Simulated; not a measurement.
Input file for the unnamed code:

Unnamed-code input:
```yaml
crystal:
  lattice:
    - [4.3170626862, 0.0, 0.0]
    - [-2.1585313431, 3.738685956, 0.0]
    - [0.0, 0.0, 6.8647158438]
  atoms:
    - { symbol: Bi, position: [0.0, 0.0, 0.0064200879] }
    - { symbol: Te, position: [0.3333333333, 0.6666666667, 0.2581621978] }
    - { symbol: Br, position: [0.6666666667, 0.3333333333, 0.7354177144] }
kpoints:
  mp_grid: { grid: [8, 8, 4] }
  band_path:
    path:
      - [[0.0, 0.0, 0.0], [0.5, 0.0, 0.0], [0.3333333333, 0.3333333333, 0.0], [0.0, 0.0, 0.0], [0.0, 0.0, 0.5], [0.5, 0.0, 0.5], [0.3333333333, 0.3333333333, 0.5], [0.0, 0.0, 0.5]]  # Γ-M-K-Γ-A-L-H-A
      - [[0.5, 0.0, 0.5], [0.5, 0.0, 0.0]]  # L-M
      - [[0.3333333333, 0.3333333333, 0.5], [0.3333333333, 0.3333333333, 0.0]]  # H-K
      - [VBM, CBM]
    npoints: 12
hamiltonian:
  xc: r2scan
  pseudopotentials: { kind: paw }
scf:
  n_extra_bands: 8
  convergence: { dr2_threshold: 0.0000000001 }
  occupations: { method: fixed }
checkpoint: { write: static.run }
output:
  forces: true
  stress: true
  eigenvalues: true
  cutoff_correction: 700 eV
  dos:
    e_range: [-15.0, 12.0]
    de: 0.05
    nscf_kmesh: { grid: [11, 11, 6] }
    projected: { site_lists: { cell: [Bi, Br, Te] } }
```

Output (shortened):

```
Pseudopotentials: kind: paw
Pseudopotential: Bi, paw, valence charge 15
Pseudopotential: Te, paw, valence charge 16
Pseudopotential: Br, paw, valence charge 7
Functional definition: r2SCAN
Crystal: 3 atoms, lattice volume = 110.797 Å³
Basis set: ecut = 500 eV, 2815 PW (Γ), exchange–correlation on 128×128×216 points (64 copies of the dense FFT grid, shifted against one another)
Bands: 27, of which v1, the nominal top of the filled ones, is band 19 counted from 1 (18 counted from 0)
Symmetry: 6 space group operations
Space group: P3m1 (ITA 156), of the structure as read, at distance tolerance 4.8e-5 Å
k-points: 35 of 256 (time reversal used)
PAW frozen core: Bi, regenerated for the run's functional
PAW frozen core: Te, regenerated for the run's functional
PAW frozen core: Br, regenerated for the run's functional
Initial wavefunctions: pseudopotential atomic-orbital guess
Eigensolver: davidson
Functional: x = r2scan, c = r2scan; τ floored in thin density (d = 2e-4 eV/Å³)
SCF iter   1: F=—  HF=-22200.416445 eV  |F-HF|=—  |Δ(HF+E_count)|=         —  Δρ=3.72e-3  dr2=3.61e-2  dr2_τ=6.13e-3  ethr=1.77e-3  ⟨swp⟩=5.0  Hψ=3886  notcnv=0  defer=187
all-band conjugate gradients solve this SCF's bands
preconditioner: auto → Resta (q_TF=auto, 2.283 Å⁻¹)
SCF iter   2: F=—  HF=-22200.419556 eV  |F-HF|=—  |Δ(HF+E_count)|=   3.11e-3  Δρ=1.67e-3  dr2=3.50e-3  dr2_τ=2.25e-4  ethr=9.50e-5  ⟨swp⟩=2.5  Hψ=1495  notcnv=0  defer=207
SCF iter   3: F=—  HF=-22200.420132 eV  |F-HF|=—  |Δ(HF+E_count)|=   5.76e-4  Δρ=6.09e-4  dr2=3.25e-4  dr2_τ=1.27e-5  ethr=9.21e-6  ⟨swp⟩=2.9  Hψ=1538  notcnv=0  defer=207
SCF iter   4: F=—  HF=-22200.420281 eV  |F-HF|=—  |Δ(HF+E_count)|=   1.49e-4  Δρ=1.17e-4  dr2=2.41e-5  dr2_τ=4.20e-7  ethr=8.55e-7  ⟨swp⟩=2.0  Hψ=1182  notcnv=0  defer=207
SCF iter   5: F=—  HF=-22200.420290 eV  |F-HF|=—  |Δ(HF+E_count)|=   9.09e-6  Δρ=4.76e-5  dr2=7.01e-6  dr2_τ=1.16e-7  ethr=6.35e-8  ⟨swp⟩=2.0  Hψ=1491  notcnv=0  defer=185
SCF iter   6: F=—  HF=-22200.420282 eV  |F-HF|=—  |Δ(HF+E_count)|=   8.65e-6  Δρ=1.53e-5  dr2=2.19e-7  dr2_τ=1.07e-8  ethr=1.85e-8  ⟨swp⟩=2.0  Hψ=1061  notcnv=0  defer=172
SCF iter   7: F=—  HF=-22200.420282 eV  |F-HF|=—  |Δ(HF+E_count)|=   2.48e-7  Δρ=3.17e-6  dr2=1.72e-8  dr2_τ=4.61e-10  ethr=5.77e-10  ⟨swp⟩=2.0  Hψ=1142  notcnv=0  defer=161
SCF iter   8: F=—  HF=-22200.420282 eV  |F-HF|=—  |Δ(HF+E_count)|=   1.37e-8  Δρ=7.55e-7  dr2=8.29e-10  dr2_τ=2.88e-11  ethr=4.52e-11  ⟨swp⟩=3.0  Hψ=1580  notcnv=0  defer=161
SCF iter   9: F=-22200.420282 eV  HF=-22200.420282 eV  |F-HF|=3.64e-12  |Δ(HF+E_count)|=  6.22e-10  Δρ=2.25e-7  dr2=7.53e-11  dr2_τ=3.07e-12  ethr=1.00e-12  ⟨swp⟩=15.5  Hψ=7347  notcnv=0
SCF 1 converged in 9 iterations: F = -22200.420282 eV  dr2 = 7.53e-11
NSCF: frozen V_eff on 34 k-points
NSCF: frozen V_eff on 34 k-points
NSCF: frozen V_eff on 34 k-points
NSCF: frozen V_eff on 34 k-points
NSCF: frozen V_eff on 18 k-points
NSCF: frozen V_eff on 4 k-points
NSCF: frozen V_eff on 14 k-points
NSCF: frozen V_eff on 4 k-points
NSCF: frozen V_eff on 14 k-points
NSCF: frozen V_eff on 14 k-points
NSCF: frozen V_eff on 10 k-points
NSCF: frozen V_eff on 7 k-points
NSCF: frozen V_eff on 124 k-points
NSCF: frozen V_eff on 84 k-points
SCF converged after 9 iterations
Free energy (F): -22200.420282 eV
Harris-Foulkes:  -22200.420282 eV  (|F-HF|=3.64e-12)
Internal energy: -22200.420282 eV  (E = F + TS)
E sigma→0 (E₀):  -22200.420282 eV
Estimated correction to a cutoff of 700 eV: -0.003129 eV
Fermi energy:    5.210255 eV
--- Per-component energies (eV) ---
  E_band       = -496.334651
  E_kinetic    = 612.821456
  E_local      = -3847.316357  (includes V_loc(G=0)·N_el)
  E_nonlocal   = 322.536317
  E_hartree    = 1735.830120
  E_xc         = -506.521834
  E_vxc        = -382.110856  (∫ρ·V_xc dr)
  E_paw        = -17644.731086  (= ΣΔE_a)
  E_vpaw       = -697.308298  (= ΣTr[D̂ρ^β])
  E_aug_tail   = -0.000330  (compensation charges beyond the density's cutoff)
  E_vtau       = 23.383056  (kinetic-family band-sum trace: ∫τ·v_τ [+ j·A + Jᵃ·Aᵃ] dr)
  E_ewald      = -2874.040777
  E_core_change = 1.002209  (= ΣΔE_core)
  E_smearing   =  0.000000  (= −TS)
  E_closure    = 0.000000  (closes the sum)
  Σ components = -22200.420282   (vs F -22200.420282, Δ=0.00e0)
  [band-id]    e_kinetic+e_local+e_nonlocal+2·e_hartree+e_vxc+e_vpaw+e_augmentation_tail+e_vtau = -496.334774   (vs E_band -496.334651, Δ=-1.22e-4)
--- Forces (eV/Å), atoms counted from 1 ---
  atom   1  Bi     0.00000000     0.00000000     0.00024939
  atom   2  Te     0.00000000     0.00000000    -0.00018561
  atom   3  Br     0.00000000     0.00000000    -0.00006352
  max |Σ_I F_I| component: 2.59e-7 eV/Å
--- Stress (GPa, compression-positive) ---
        0.000557       0.000000       0.000000
        0.000000       0.000557       0.000000
        0.000000       0.000000       0.000907
  P = ⅓ Tr σ = 0.0007 GPa (0.007 kbar)
  The stress holds the Pulay correction. Without it, at fixed plane waves, as pw.x and ABINIT print it: P = -0.0183 GPa
  The stress includes an estimate of the error left by incomplete SCF convergence (largest component 0.0000 GPa).
--- Band table (eV; the first three rows and the last of 35) ---
  k-point 0: bands = ["-31.4591", "-31.4591", "-31.4392", "-31.4392", "-31.4293", "-18.1300", "-18.1300", "-18.1199", "-18.1148", "-18.1148", "-9.6166", "-7.0144", "-3.1755", "3.3248", "3.3796", "3.3796", "4.5551", "4.6219", "4.6219", "7.1154", "7.8643", "7.8643", "12.1767", "13.0584", "13.5792", "13.5973", "13.5973"]
  k-point 1: bands = ["-31.4591", "-31.4591", "-31.4392", "-31.4392", "-31.4293", "-18.1299", "-18.1299", "-18.1199", "-18.1148", "-18.1148", "-9.6045", "-7.0627", "-3.0807", "2.9965", "3.3698", "3.3698", "4.6594", "4.6594", "4.9091", "6.9717", "7.7848", "7.7848", "12.2325", "12.9463", "13.3488", "13.3488", "14.1230"]
  k-point 2: bands = ["-31.4591", "-31.4591", "-31.4392", "-31.4392", "-31.4293", "-18.1299", "-18.1299", "-18.1199", "-18.1148", "-18.1148", "-9.5923", "-7.1101", "-2.9846", "2.7448", "3.3604", "3.3604", "4.6975", "4.6975", "5.2103", "6.8044", "7.7061", "7.7061", "12.0773", "13.1674", "13.1674", "13.6540", "13.8965"]
  k-point 34: bands = ["-31.4585", "-31.4579", "-31.4396", "-31.4394", "-31.4284", "-18.1365", "-18.1271", "-18.1181", "-18.1135", "-18.1096", "-9.1996", "-5.4729", "-4.8227", "1.2622", "1.6141", "1.9935", "3.9030", "4.2935", "4.6844", "7.9490", "8.7628", "9.0284", "12.3127", "12.9919", "14.0233", "14.3158", "14.7148"]
  band table: 27 of 27 bands, residual norms ≤ 1.0e-3 eV
```

Cost: very roughly 2.3 core-minutes on shared cores.

The workflow started from a Materials Project entry (that database holds measured and hypothetical structures alike); the Crystallography Open Database copy checked does not list it. With Te and Br taken as one species the cell has the higher symmetry P-3m1, so it may be an ordered model of a mixed-site phase. Whether it is the stable phase at ambient conditions was not checked. Symmetry was held in the r²SCAN relaxation; its stability against distortions is not shown here. A crystal of weakly bound layers computed without a dispersion correction: the cell and the soft elastic constants depend strongly on that. Scalar-relativistic: spin–orbit coupling is off unless named, which matters more the heavier the elements.

Potentials: the later of the program's two PAW sets.

The unnamed code is a plane-wave DFT program.
